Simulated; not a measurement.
With PBEsol (plane waves, PAW), CaSi2 in the trigonal phase (R-3m; Ca on 6c, Si on 6c, Si on 6c) relaxes to a = 3.849 Å, c = 29.865 Å. Against the elements it lies at -0.43 eV/atom, with no fitted shifts.

Electronic character: metallic (no gap).

The highest mode at Γ lies at 453 cm⁻¹.

The first step of the workflow began from a Materials Project structure, measured or hypothetical; the Crystallography Open Database copy checked does not list it. COD files the formula under space group No. 164, so this cell is another polymorph or a model. Its standing as an ambient phase is unchecked. The PBEsol relaxation kept the symmetry of its start; of distortions, only those at the zone centre were tested. As this level gives no gap, phonon frequencies hold no LO–TO term and depend on the k-mesh and smearing (Fermi–Dirac, 0.1 eV here). The references are the lowest solids computed at this level, not always the standard phases.

Potentials: the later of the program's two PAW sets.
